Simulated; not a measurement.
Input file for the unnamed code:

Unnamed-code input:
```yaml
crystal:
  lattice:
    - [4.0603200335, 0.0, 0.0]
    - [0.0, 4.0603200335, 0.0]
    - [0.0, 0.0, 11.4468875341]
  atoms:
    - { symbol: Ga, position: [0.5, 0.0, 0.8747774408] }
    - { symbol: As, position: [0.0, 0.0, 0.0] }
    - { symbol: Ga, position: [0.0, 0.5, 0.1252225592] }
    - { symbol: As, position: [0.5, 0.5, 0.2509965938] }
    - { symbol: Al, position: [0.5, 0.0, 0.3752206079] }
    - { symbol: As, position: [0.0, 0.0, 0.5] }
    - { symbol: Al, position: [0.0, 0.5, 0.6247793921] }
    - { symbol: As, position: [0.5, 0.5, 0.7490034062] }
kpoints:
  mp_grid: { grid: [7, 7, 3] }
basis: { xc_grid: 2 }
hamiltonian:
  xc: pbe
  pseudopotentials: { paw: { folder: ./paw }, kind: paw }
scf:
  occupations: { method: gaussian, width: 0.01 }
relax:
  f_tol: 0.01
  max_steps: 60
  cell: { stress_tol: 0.008 }
output: { eigenvalues: true }
```

Output (shortened):

```
Relaxation: its limit of steps is 60 (relax.max_steps)
Pseudopotentials: kind: paw
Pseudopotential: Ga, paw, valence charge 13
Pseudopotential: As, paw, valence charge 15
Pseudopotential: Al, paw, valence charge 3
Functional definition: PBE
Crystal: 8 atoms, lattice volume = 188.716 Å³
Basis set: ecut = 420 eV, 3679 PW (Γ), exchange–correlation on 60×60×160 points (8 copies of the dense FFT grid, shifted against one another)
Bands: 56, of which v1, the nominal top of the filled ones, is band 46 counted from 1 (45 counted from 0)
Symmetry: 8 space group operations
Space group: P-4m2 (ITA 115), of the structure as read, at distance tolerance 5.7e-5 Å
k-points: 20 of 147 (time reversal used)
Initial density: superposition of atomic densities (chi_scale 0.1, normalization cell, long waves kept (reshape's long-wave potential 0.18 eV rms))
Initial wavefunctions: pseudopotential atomic-orbital guess
Eigensolver: davidson
Functional: x = pbe(κ = 0.804, μ = 0.2195149727645171), c = pbe(β = 0.06672455060314922)
all-band conjugate gradients solve this SCF's bands
SCF 1 converged in 9 iterations: F = -28068.968164 eV  dr2 = 8.95e-8
relax step   1: F+E_penalty+E_count = -28068.96816378 eV  Δ(F+E_penalty+E_count) = +0.000e0 eV  max|allowed force component| = 6.781e-3 eV/Å  Δτ_max = 0.0000 Å  P = +0.030 GPa  Ω = 188.716 Å³  (9 SCF iters, dr2 threshold 1.00e-7 eV, accepted)
density extrapolation: transplant  |δρ|_rms = 3.673e-2 e/Å³  SAD shift = 5.059e-3 e/Å³
Crystal: 8 atoms, lattice volume = 188.801 Å³
Initial density: handed on by an earlier stage of this run
Initial wavefunctions: those handed on with the density
SCF 2 converged in 5 iterations: F = -28068.968197 eV  dr2 = 2.71e-9
relax step   2: F+E_penalty+E_count = -28068.96819729 eV  Δ(F+E_penalty+E_count) = -3.350e-5 eV  max|allowed force component| = 2.499e-3 eV/Å  Δτ_max = 0.0012 Å  P = +0.002 GPa  Ω = 188.801 Å³  energy of the carried Pulay correction = -1.385e-5 eV  (5 SCF …
density extrapolation: transplant  |δρ|_rms = 3.671e-2 e/Å³  SAD shift = 1.667e-3 e/Å³
Crystal: 8 atoms, lattice volume = 188.802 Å³
SCF 3 converged in 5 iterations: F = -28068.968201 eV  dr2 = 1.27e-10
relax step   3: F+E_penalty+E_count = -28068.96820137 eV  Δ(F+E_penalty+E_count) = -4.078e-6 eV  max|allowed force component| = 1.179e-4 eV/Å  Δτ_max = 0.0004 Å  P = +0.002 GPa  Ω = 188.802 Å³  energy of the carried Pulay correction = -1.401e-5 eV  (5 SCF …
Crystal: 8 atoms, lattice volume = 188.802 Å³
Initial wavefunctions: pseudopotential atomic-orbital guess (no wavefunctions were taken with the density)
SCF 4 converged in 7 iterations: F = -28068.968223 eV  dr2 = 3.04e-13
relax step   4: F+E_penalty+E_count = -28068.96822302 eV  Δ(F+E_penalty+E_count) = -2.165e-5 eV  max|allowed force component| = 1.210e-4 eV/Å  Δτ_max = 0.0000 Å  P = +0.002 GPa  Ω = 188.802 Å³  stress off target by 1.83e-3 GPa  SCF on the basis re-selected at …
SCF converged after 7 iterations
Stability not checked: this state was not tested for a lower state beside it, because too few of the mixer's solves of this state at the end of the SCF gave a …
Free energy (F): -28068.968223 eV
Harris-Foulkes:  -28068.968223 eV  (|F-HF|=7.28e-12)
Internal energy: -28068.968223 eV  (E = F + TS)
E sigma→0 (E₀):  -28068.968223 eV
Fermi energy:    6.974235 eV
--- Per-component energies (eV) ---
  E_band       = -1234.250000
  E_kinetic    = 657.142113
  E_local      = -13552.973192  (includes V_loc(G=0)·N_el)
  E_nonlocal   = -1739.230820
  E_hartree    = 7567.328423
  E_xc         = -482.394415
  E_vxc        = -463.623436  (∫ρ·V_xc dr)
  E_paw        = -12975.658832  (= ΣΔE_a)
  E_vpaw       = -1270.221052  (= ΣTr[D̂ρ^β])
  E_aug_tail   = -0.000472  (compensation charges beyond the density's cutoff)
  E_ewald      = -7543.181028
  E_smearing   =  0.000000  (= −TS)
  E_closure    =  0.000000  (closes the sum)
  Σ components = -28068.968223   (vs F -28068.968223, Δ=0.00e0)
--- Forces (eV/Å), atoms counted from 1 ---
  atom   1  Ga     0.00000000     0.00000000    -0.00006269
  atom   2  As     0.00000000     0.00000000     0.00000000
  atom   3  Ga     0.00000000     0.00000000     0.00006269
  atom   4  As     0.00000000     0.00000000    -0.00012099
  atom   5  Al     0.00000000     0.00000000     0.00007776
  atom   6  As     0.00000000     0.00000000     0.00000000
  atom   7  Al     0.00000000     0.00000000    -0.00007776
  atom   8  As     0.00000000     0.00000000     0.00012099
  max |Σ_I F_I| component: 9.25e-17 eV/Å
--- Stress (GPa, compression-positive) ---
        0.001829       0.000000       0.000000
        0.000000       0.001829       0.000000
        0.000000       0.000000       0.001352
  P = ⅓ Tr σ = 0.0017 GPa (0.017 kbar)
  The stress holds the Pulay correction. Without it, at fixed plane waves, as pw.x and ABINIT print it: P = -0.0243 GPa
  The stress includes an estimate of the error left by incomplete SCF convergence (largest component 0.0000 GPa).
--- Band table (eV; the first three rows and the last of 20) ---
  k-point 0: bands = ["-28.3568", "-28.3558", "-28.3558", "-28.3490", "-28.3482", "-28.2209", "-28.2209", "-28.2201", "-28.2201", "-28.1995", "-28.1995", "-28.1962", "-28.1962", "-28.1900", "-28.1900", "-28.0873", "-28.0870", "-28.0870", "-28.0794", …
  k-point 1: bands = ["-28.3568", "-28.3558", "-28.3558", "-28.3490", "-28.3482", "-28.2209", "-28.2209", "-28.2201", "-28.2201", "-28.1995", "-28.1995", "-28.1962", "-28.1962", "-28.1900", "-28.1900", "-28.0873", "-28.0870", "-28.0870", "-28.0794", …
  k-point 2: bands = ["-28.3566", "-28.3559", "-28.3558", "-28.3489", "-28.3483", "-28.2210", "-28.2209", "-28.2201", "-28.2199", "-28.1996", "-28.1996", "-28.1963", "-28.1962", "-28.1900", "-28.1898", "-28.0872", "-28.0871", "-28.0870", "-28.0794", …
  k-point 19: bands = ["-28.3562", "-28.3562", "-28.3550", "-28.3487", "-28.3484", "-28.2212", "-28.2212", "-28.2188", "-28.2188", "-28.2000", "-28.2000", "-28.1966", "-28.1966", "-28.1889", "-28.1889", "-28.0873", "-28.0873", "-28.0855", "-28.0788", …
  band table: 56 of 56 bands, residual norms ≤ 1.0e-3 eV
--- Relaxed structure (3 steps of the walk, 3 accepted, 1 SCFs on fresh bases) ---
  F+E_penalty+E_count = -28068.96822302 eV   max|allowed force component| = 1.210e-4 eV/Å   (the final SCF, on the basis selected at the relaxed cell)
to start a new deck from the relaxed geometry:
  cell:  # Å, volume = 188.8016 Å³
    - [4.059206774567135, 0.0, 0.0]
    - [0.0, 4.059206774567135, 0.0]
    - [0.0, 0.0, 11.458384223584831]
  atoms:
    - { symbol: Ga, position: [0.5, 6.51977119883654e-70, 0.8747421722512341] }
    - { symbol: As, position: [0.0, -8.824399484338378e-91, 0.0] }
    - { symbol: Ga, position: [0.0, 0.5, 0.12525782774876568] }
    - { symbol: As, position: [0.5, 0.5, 0.25105448989104506] }
    - { symbol: Al, position: [0.5, 2.7971855802724822e-70, 0.37529172666580946] }
    - { symbol: As, position: [0.0, -6.434446986835036e-86, 0.5] }
    - { symbol: Al, position: [0.0, 0.5, 0.6247082733341904] }
    - { symbol: As, position: [0.5, 0.5, 0.7489455101089549] }
```

Cost: very roughly 70 core-seconds on shared cores.

The start of the workflow was typed in or built on a structure type; neither database checked (COD, Materials Project) lists it. Its standing as an ambient phase is unchecked. Symmetry was held in the PBE relaxation; whether a distortion lowers the energy is not shown. Spin–orbit coupling is left out wherever it is not named.

Potentials: the earlier of the program's two PAW sets.

The unnamed code is a plane-wave DFT program.
